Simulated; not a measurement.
A starting guess for Nb$_{2}$Si:

```
CELL_PARAMETERS angstrom
      4.26250     0.00000     0.00000
     -2.13125     3.69144     0.00000
      0.00000     0.00000     5.22274
ATOMIC_POSITIONS crystal
  Si 0.33333 0.66667 0.25000
  Si 0.66667 0.33333 0.75000
  Nb 0.00000 0.00000 0.00000
  Nb 0.00000 0.00000 0.50000
  Nb 0.33333 0.66667 0.75000
  Nb 0.66667 0.33333 0.25000
```

Q: What pressure does PBE (plane waves, PAW) find here?

A: 46.5 GPa.

Q: Cell and atoms are relaxed under the start's symmetry. What changes?

A: The volume grows by 19.5 % and the energy changes by -350 meV/atom; space group P6_3/mmc. Structure at the end of this first relaxation, on a coarse k-mesh:
```
CELL_PARAMETERS angstrom
      4.58236     0.00000     0.00000
     -2.29118     3.96844     0.00000
      0.00000     0.00000     5.40039
ATOMIC_POSITIONS crystal
  Si 0.33333 0.66667 0.25000
  Si 0.66667 0.33333 0.75000
  Nb 0.00000 0.00000 0.00000
  Nb 0.00000 0.00000 0.50000
  Nb 0.33333 0.66667 0.75000
  Nb 0.66667 0.33333 0.25000
```

The cell is a constructed one: a structure type filled with these elements; neither database checked (COD, Materials Project) lists it. Its standing as an ambient phase is unchecked. The PBE relaxation kept the symmetry of its start; whether a distortion lowers the energy is not shown. The run is not spin-polarised.

Potentials: the later of the program's two PAW sets.
